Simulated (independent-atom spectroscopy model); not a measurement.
**Photoelectron survey of Lu₇Te₂Pd₂**

Material: Lu₇Te₂Pd₂, density 10.086 g/cm³ (from a cell in the Crystallography Open Database). Peak areas are calculated for a homogeneous solid (computed cross sections, dipole angular factors, TPP-2M paths, tabulated binding energies of the elements, no chemical shifts). The TPP-2M gap parameter is set to 0, which shortens the paths if the solid is an insulator. Listed are full shells bound by more than 14 eV, with kinetic energy above 150 eV and area above 1 % of the strongest (a doublet is listed only if both partners pass the cuts on binding and kinetic energy, and then whole if its stronger partner passes 1 %); Auger lines and the 2s levels of N, O and F are left out, and shallow levels are bands in real solids.

Conditions: photon energy 1253.6 eV, 60° between source and analyser.

```
binding energy (eV)  assignment  relative intensity
               26.7    Lu 5p3/2                 8.3
               33.6    Lu 5p1/2                 3.8
               40.4    Te 4d5/2                 8.9
               41.9    Te 4d3/2                 6.2
               50.9    Pd 4p3/2                 4.8
               55.7    Pd 4p1/2                 2.4
               57.3       Lu 5s                 4.2
               87.1       Pd 4s                 2.2
              103.3       Te 4p                11.2
              169.4       Te 4s                 3.1
              196.3    Lu 4d5/2               100.0
              206.1    Lu 4d3/2                68.0
              335.2    Pd 3d5/2                33.8
              340.5    Pd 3d3/2                23.2
              359.2    Lu 4p3/2                47.5
              412.4    Lu 4p1/2                18.5
              506.8       Lu 4s                15.5
              532.3    Pd 3p3/2                19.9
              559.9    Pd 3p1/2                 9.5
              573.0    Te 3d5/2                50.0
              583.4    Te 3d3/2                34.0
              671.6       Pd 3s                 6.3
              820.8    Te 3p3/2                17.8
              870.8    Te 3p1/2                 7.6
             1006.0       Te 3s                 4.4
```

Q: How do the shares of the listed intensity compare with the atomic fractions?

A: Lu: 52.0 % of the intensity, 63.6 % of the atoms; Te: 28.0 % of the intensity, 18.2 % of the atoms; Pd: 20.0 % of the intensity, 18.2 % of the atoms. Subshell cross sections and mean free paths differ from peak to peak.
